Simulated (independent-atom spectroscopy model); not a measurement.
X-ray reflectivity of InSb / SiO₂

Calculated: specular X-ray reflectivity by Parratt recursion with Névot-Croce roughness and Henke factors; no beam divergence or background; θ is the grazing angle of incidence, not 2θ. Photon energy 8047.8 eV; layers from the top.

```
layer  density (g/cm³)  thickness (nm)  roughness of its top (nm)
 InSb             5.62            1.96                       0.53
 SiO₂              2.2       substrate                       0.31
```

(θ (°), log₁₀ R): (0.100, -0.03), (0.150, -0.05), (0.200, -0.09), (0.250, -0.86), (0.300, -1.24), (0.350, -1.49), (0.400, -1.68), (0.450, -1.84), (0.500, -1.98), (0.550, -2.10), (0.600, -2.21), (0.650, -2.32), (0.700, -2.42), (0.750, -2.52), (0.800, -2.62), (0.850, -2.71), (0.900, -2.80), (0.950, -2.89), (1.000, -2.99), (1.050, -3.08), (1.100, -3.17), (1.150, -3.27), (1.200, -3.36), (1.250, -3.46), (1.300, -3.56), (1.350, -3.67), (1.400, -3.77), (1.450, -3.88), (1.500, -3.99), (1.550, -4.11), (1.600, -4.23), (1.650, -4.36), (1.700, -4.49), (1.750, -4.63), (1.800, -4.77), (1.850, -4.93), (1.900, -5.10), (1.950, -5.27), (2.000, -5.47), (2.050, -5.68)

The reflectivity stays below one half from 0.25° on. Away from its ends the grid shows no minima deeper than 0.02 in log₁₀ R, and log₁₀ R is -5.7 at 2.05°.
